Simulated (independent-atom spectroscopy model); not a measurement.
Angle-resolved photoemission from 7.1 nm InP on SiO₂

Model calculation of the angle-resolved photoelectron peak ratio of a uniform film on a substrate, with effective attenuation lengths from TPP-2M inelastic mean free paths (nominal band gaps) corrected for elastic scattering by the single-scattering albedo, Dirac-Hartree-Slater cross sections, magic-angle geometry in the dipole approximation. Angles are from the surface normal. Film InP (4.25 g/cm³) on SiO₂ (2.2 g/cm³), photon energy 1486.7 eV, peaks In 3d5/2 (film) and O 1s (substrate).

Attenuation lengths: 2.09 nm for the film peak in the film, 1.94 nm for the substrate peak in the film and 2.59 nm in the substrate.

The ratio is R = R∞·[1 − exp(−d/(L_f cos θ))]/exp(−d/(L_s cos θ)), with L_f and L_s the first two lengths and R∞ = 1.445 the ratio of the bulk signals, which holds the third.

```
emission angle (°)  film/substrate ratio
                 0                  53.8
                10                  57.0
                20                  68.4
                30                  95.9
                40                   168
                45                   250
```
